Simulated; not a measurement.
Input and command of a calculation (plane waves; scalar-relativistic PAW potentials unless the input names others):

```yaml
crystal:
  lattice:
    - [4.1449879516, 0.0, 0.0]
    - [-2.0724939758, 3.5896648645, 0.0]
    - [0.0, 0.0, 6.740227085]
  atoms:
    - { symbol: Na, position: [0.3333333333, 0.6666666667, 0.6463686241] }
    - { symbol: Na, position: [0.6666666667, 0.3333333333, 0.3536313759] }
    - { symbol: Zn, position: [0.0, 0.0, 0.0] }
    - { symbol: S, position: [0.3333333333, 0.6666666667, 0.1940876362] }
    - { symbol: S, position: [0.6666666667, 0.3333333333, 0.8059123638] }
basis:
  ecutwfc: 420
kpoints:
  mp_grid: { grid: [12, 12, 4] }
  KSPACING: 60
hamiltonian:
  xc: pbe
scf:
  occupations: { method: gaussian, width: 0.02 }
  max_iter: 75
output:
  forces: true
  eigenvalues: true
  stress: true
```

```bash
dft run input.yaml --threads 1 --pin off --max-ram 2560MiB --backend cpu --events-out ev --progress --plain --runs-dir out
```

**Question.** What will the program do with this input?

**Answer.** The program refuses it, because of a keyword of another program (kpoints.KSPACING: not typed → 60). Without that key it is accepted.

Abridged log:
```
Error: YAML parse error: error: line 16 column 3: unknown field `KSPACING`, expected one of mp_grid, list, band_path, initial_grid, further_shifts
  --> <input>:16:3
   |
14 | kpoints:
15 |   mp_grid: { grid: [12, 12, 4] }
16 |   KSPACING: 60
   |   ^ unknown field `KSPACING`, expected one of mp_grid, list, band_path, initial_grid, further_shifts
17 | hamiltonian:
18 |   xc: pbe
   |
```